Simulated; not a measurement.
The calculation used an electronic-structure code, DFT PBE, scalar-relativistic, plane waves, PAW. All cells share a 420 eV cutoff and Γ-centred k meshes spaced about 0.3 Å⁻¹ or finer (0.25 for metals, 2π included). Collinear spin where magnetic atoms keep a moment.

A search for ScF6 relaxed 40 candidates briefly (structure types from databases with the species swapped, cells proposed by chemical analogy and random cells on Wyckoff sites, of up to 14 atoms) and refined the best few, then tested the leader with random kicks.

The zero of energy is the elements' standard structures at the same level (F₂ as a molecule); no fitted shifts are applied.

Q: Which structure came out lowest?

A: Space group P-1 (No. 2), triclinic, a = 5.645 Å, b = 5.652 Å, c = 9.066 Å, α = 87.1°, β = 87.1°, γ = 60.1°. Sc has 6 F at 2.05 Å; F on its first site has 1 F at 1.42 Å; F on its second site has 1 F at 1.42 Å; around F on its third site lies 1 F at 1.42 Å; F on its fourth site is surrounded by 2 Sc at 2.05 Å; 2 more sites not described. It came from a cell proposed by chemical analogy (P-31m), after a further fall when its atoms were moved at random. Its energy over the elements is −2.207 eV/atom, and it has a gap of 3.27 eV on the mesh, with no moments. Its phonons weren't computed. With its atoms moved at random it came back.

```yaml
crystal:
  lattice:
    - [5.64535, 0.00000, 0.00000]
    - [2.82144, 4.89714, 0.00000]
    - [0.46206, 0.27199, 9.04990]
  atoms:
    - { symbol: Sc, position: [0.66669, 0.66675, 0.99999] }
    - { symbol: Sc, position: [0.33331, 0.33325, 0.00001] }
    - { symbol: F, position: [0.20765, 0.66510, 0.42243] }
    - { symbol: F, position: [0.12379, 0.67188, 0.57280] }
    - { symbol: F, position: [0.53588, 0.99646, 0.42378] }
    - { symbol: F, position: [0.46412, 0.00354, 0.57622] }
    - { symbol: F, position: [0.79235, 0.33490, 0.57757] }
    - { symbol: F, position: [0.87621, 0.32811, 0.42720] }
    - { symbol: F, position: [0.60196, 0.99344, 0.11878] }
    - { symbol: F, position: [0.00668, 0.61425, 0.88092] }
    - { symbol: F, position: [0.38553, 0.60126, 0.11898] }
    - { symbol: F, position: [0.39804, 0.00656, 0.88122] }
    - { symbol: F, position: [0.99332, 0.38575, 0.11908] }
    - { symbol: F, position: [0.61447, 0.39874, 0.88102] }
```

It is the lowest that this search found, not a proven ground state; larger cells weren't tried, and a mixture of other phases may lie lower. No dispersion correction is applied, so the spacing and binding between layers, chains or molecules are poorly described. Kohn–Sham gaps at this level usually fall short of measured ones. The runs of the search kept here took about 230 CPU minutes on AMD EPYC 9R45 96-Core Processor (Zen 5), a shared host. Some candidate types were left out of the draw beforehand, so a known form may be missing.
